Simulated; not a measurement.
A run. Input:

Input:
```yaml
crystal:
  lattice:
    - [8.4986560164, 0.0, 0.0]
    - [-4.2493280082, 7.3600520083, 0.0]
    - [0.0, 0.0, 6.4419184001]
  atoms:
    - { symbol: Y, position: [0.0, 0.7571856077, 0.75] }
    - { symbol: Y, position: [0.0, 0.2428143923, 0.25] }
    - { symbol: Y, position: [0.2428143923, 0.0, 0.25] }
    - { symbol: Y, position: [0.7571856077, 0.0, 0.75] }
    - { symbol: Y, position: [0.2428143923, 0.2428143923, 0.75] }
    - { symbol: Y, position: [0.7571856077, 0.7571856077, 0.25] }
    - { symbol: Y, position: [0.3333333333, 0.6666666667, 0.5] }
    - { symbol: Y, position: [0.6666666667, 0.3333333333, 0.5] }
    - { symbol: Y, position: [0.6666666667, 0.3333333333, 0.0] }
    - { symbol: Y, position: [0.3333333333, 0.6666666667, 0.0] }
    - { symbol: Ge, position: [0.3929498857, 0.0, 0.75] }
    - { symbol: Ge, position: [0.6070501143, 0.0, 0.25] }
    - { symbol: Ge, position: [0.3929498857, 0.3929498857, 0.25] }
    - { symbol: Ge, position: [0.6070501143, 0.6070501143, 0.75] }
    - { symbol: Ge, position: [0.0, 0.3929498857, 0.75] }
    - { symbol: Ge, position: [0.0, 0.6070501143, 0.25] }
kpoints:
  mp_grid: { grid: [6, 6, 7] }
hamiltonian:
  xc: r2scan
  pseudopotentials: { kind: paw }
scf:
  occupations: { method: gaussian, width: 0.05 }
relax:
  f_tol: 0.01
  max_steps: 60
  cell: { stress_tol: 0.008 }
output: { eigenvalues: true }
```

Output (shortened):

```
Pseudopotential: Y, paw, valence charge 11
Pseudopotential: Ge, paw, valence charge 14
Functional definition: r2SCAN
Crystal: 16 atoms, lattice volume = 402.946 Å³
Basis set: ecut = 500 eV, 10259 PW (Γ), exchange–correlation on 256×256×192 points (64 copies of the dense FFT grid, shifted against one another)
Bands: 117, of which v1, the nominal top of the filled ones, is band 97 counted from 1 (96 counted from 0)
Symmetry: 24 space group operations
Space group: P63/mcm (ITA 193), of the structure as read, at distance tolerance 7.4e-5 Å
k-points: 28 of 252
SCF 1 converged in 8 iterations: F = -64429.741412 eV  dr2 = 9.22e-8
relax step   1: F+E_penalty+E_count = -64429.74141245 eV  Δ(F+E_penalty+E_count) = +0.000e0 eV  max|allowed force component| = 8.810e-3 eV/Å  Δτ_max = 0.0000 Å  P = -0.045 GPa  Ω = 402.946 Å³  (8 SCF iters, dr2 threshold 1.00e-7 eV, accepted)
Crystal: 16 atoms, lattice volume = 402.483 Å³
Basis set: ecut = 500 eV, 10211 PW (Γ), exchange–correlation on 256×256×192 points (64 copies of the dense FFT grid, shifted against one another)
SCF 2 converged in 7 iterations: F = -64429.741510 eV  dr2 = 1.05e-9
relax step   2: F+E_penalty+E_count = -64429.74151022 eV  Δ(F+E_penalty+E_count) = -9.777e-5 eV  max|allowed force component| = 1.197e-2 eV/Å  Δτ_max = 0.0021 Å  P = +0.047 GPa  Ω = 402.483 Å³  energy of the carried Pulay correction = +1.159e-4 eV  (7 SCF …
Crystal: 16 atoms, lattice volume = 402.700 Å³
SCF 3 converged in 9 iterations: F = -64429.741534 eV  dr2 = 1.63e-12
relax step   3: F+E_penalty+E_count = -64429.74153410 eV  Δ(F+E_penalty+E_count) = -1.216e-4 eV  max|allowed force component| = 5.733e-4 eV/Å  Δτ_max = 0.0008 Å  P = +0.002 GPa  Ω = 402.700 Å³  energy of the carried Pulay correction = +6.157e-5 eV  (9 SCF iters, accepted)
Crystal: 16 atoms, lattice volume = 402.700 Å³
SCF 4 converged in 4 iterations: F = -64429.741476 eV  dr2 = 9.30e-13
relax step   4: F+E_penalty+E_count = -64429.74147592 eV  Δ(F+E_penalty+E_count) = +5.817e-5 eV  max|allowed force component| = 5.739e-4 eV/Å  Δτ_max = 0.0000 Å  P = +0.002 GPa  Ω = 402.700 Å³  stress off target by 3.88e-3 GPa  SCF on the basis re-selected at …
SCF converged after 4 iterations
Stability not checked: this state was not tested for a lower state beside it, because too few of the mixer's solves of this state at the end of the SCF gave a …
Free energy (F): -64429.741476 eV
Harris-Foulkes:  -64429.741476 eV  (|F-HF|=2.18e-11)
Internal energy: -64429.731457 eV  (E = F + TS)
E sigma→0 (E₀):  -64429.736466 eV
Entropy (-TS):   -0.010019 eV (-0.626 meV/atom)
Fermi energy:    10.867182 eV
--- Per-component energies (eV) ---
  E_band       = -1838.206735
  E_kinetic    = 3721.628419
  E_local      = -20287.455272  (includes V_loc(G=0)·N_el)
  E_nonlocal   = 3010.793340
  E_hartree    = 8329.092528
  E_xc         = -2103.146992
  E_vxc        = -2637.628898  (∫ρ·V_xc dr)
  E_paw        = -40619.179503  (= ΣΔE_a)
  E_vpaw       = -2447.105333  (= ΣTr[D̂ρ^β])
  E_aug_tail   = 0.000130  (compensation charges beyond the density's cutoff)
  E_vtau       = 143.375711  (kinetic-family band-sum trace: ∫τ·v_τ [+ j·A + Jᵃ·Aᵃ] dr)
  E_ewald      = -16473.409978
  E_core_change = -8.054129  (= ΣΔE_core)
  E_smearing   = -0.010019  (= −TS)
  E_closure    =  0.000000  (closes the sum)
  Σ components = -64429.741476   (vs F -64429.741476, Δ=0.00e0)
--- Forces (eV/Å), atoms counted from 1 ---
  atom   1  Y      0.00028693    -0.00049697     0.00000000
  atom   2  Y     -0.00028693     0.00049697     0.00000000
  atom   3  Y      0.00057385     0.00000000     0.00000000
  atom   4  Y     -0.00057385     0.00000000     0.00000000
  atom   5  Y      0.00028693     0.00049697     0.00000000
  atom   6  Y     -0.00028693    -0.00049697     0.00000000
  atom   7  Y      0.00000000     0.00000000     0.00000000
  atom   8  Y      0.00000000     0.00000000     0.00000000
  atom   9  Y      0.00000000     0.00000000     0.00000000
  atom  10  Y      0.00000000     0.00000000     0.00000000
  atom  11  Ge     0.00011597     0.00000000     0.00000000
  atom  12  Ge    -0.00011597     0.00000000     0.00000000
  atom  13  Ge     0.00005798     0.00010043     0.00000000
  atom  14  Ge    -0.00005798    -0.00010043     0.00000000
  atom  15  Ge    -0.00005798     0.00010043     0.00000000
  atom  16  Ge     0.00005798    -0.00010043     0.00000000
  max |Σ_I F_I| component: 4.66e-18 eV/Å
--- Stress (GPa, compression-positive) ---
        0.001355       0.000000       0.000000
        0.000000       0.001355       0.000000
        0.000000       0.000000       0.003879
  P = ⅓ Tr σ = 0.0022 GPa (0.022 kbar)
--- Band table (eV; the first three rows and the last of 28) ---
  k-point 0: bands = ["-33.4655", "-33.4377", "-33.4269", "-33.4241", "-33.4241", "-33.4198", "-33.4143", "-33.4143", "-33.3568", "-33.3564", "-13.4763", "-13.4536", "-13.4536", "-13.4517", "-13.4498", "-13.4498", "-13.4492", "-13.4492", "-13.4349", …
  k-point 1: bands = ["-33.4628", "-33.4337", "-33.4283", "-33.4236", "-33.4236", "-33.4176", "-33.4147", "-33.4147", "-33.3605", "-33.3605", "-13.4660", "-13.4536", "-13.4536", "-13.4525", "-13.4525", "-13.4492", "-13.4472", "-13.4472", "-13.4353", …
  k-point 2: bands = ["-33.4558", "-33.4323", "-33.4225", "-33.4223", "-33.4223", "-33.4161", "-33.4161", "-33.4106", "-33.3719", "-33.3707", "-13.4549", "-13.4549", "-13.4538", "-13.4538", "-13.4465", "-13.4462", "-13.4462", "-13.4446", "-13.4403", …
  k-point 27: bands = ["-33.4391", "-33.4347", "-33.4273", "-33.4273", "-33.4215", "-33.4215", "-33.3992", "-33.3992", "-33.3855", "-33.3855", "-13.4564", "-13.4549", "-13.4494", "-13.4494", "-13.4464", "-13.4464", "-13.4370", "-13.4370", "-13.4364", …
--- Relaxed structure (3 steps of the walk, 2 accepted, 1 SCFs on fresh bases) ---
  F+E_penalty+E_count = -64429.74147592 eV   max|allowed force component| = 5.739e-4 eV/Å   (the final SCF, on the basis selected at the relaxed cell)
  cell:  # Å, volume = 402.6995 Å³
    - [8.497054580990877, 0.0, 0.0]
    - [-4.2485272904954385, 7.358665124481039, 0.0]
    - [0.0, 0.0, 6.440412153819906]
  atoms:
    - { symbol: Y, position: [0.0, 0.7570958902522952, 0.7499999999999998] }
    - { symbol: Y, position: [-4.163336342344337e-17, 0.2429041097477047, 0.24999999999999997] }
    - { symbol: Y, position: [0.2429041097477048, 0.0, 0.24999999999999997] }
    - { symbol: Y, position: [0.7570958902522952, 0.0, 0.7499999999999998] }
    - { symbol: Y, position: [0.24290410974770477, 0.2429041097477047, 0.7499999999999998] }
    - { symbol: Y, position: [0.7570958902522952, 0.7570958902522952, 0.24999999999999997] }
    - { symbol: Y, position: [0.3333333333333333, 0.6666666666666667, 0.49999999999999994] }
    - { symbol: Y, position: [0.6666666666666667, 0.3333333333333333, 0.49999999999999994] }
    - { symbol: Y, position: [0.6666666666666667, 0.3333333333333333, 0.0] }
    - { symbol: Y, position: [0.3333333333333333, 0.6666666666666667, 0.0] }
    - { symbol: Ge, position: [0.393005014695471, 0.0, 0.7499999999999998] }
    - { symbol: Ge, position: [0.606994985304529, 0.0, 0.24999999999999997] }
    - { symbol: Ge, position: [0.393005014695471, 0.393005014695471, 0.24999999999999997] }
    - { symbol: Ge, position: [0.606994985304529, 0.606994985304529, 0.7499999999999998] }
    - { symbol: Ge, position: [0.0, 0.393005014695471, 0.7499999999999998] }
    - { symbol: Ge, position: [0.0, 0.606994985304529, 0.24999999999999997] }
```

Cost: about 8 core-minutes (a rough figure) on shared cores.

Space group P6_3/mcm. The workflow started from a Materials Project entry (that database holds measured and hypothetical structures alike); the Crystallography Open Database copy checked does not list it. Whether it is the stable phase at ambient conditions was not checked. Symmetry was held in the r²SCAN relaxation; its stability against distortions is not shown here. No spin polarisation was allowed. Scalar-relativistic: spin–orbit coupling is off unless named, which matters more the heavier the elements.

Potentials: the later of the program's two PAW sets.

The program is a plane-wave DFT code.
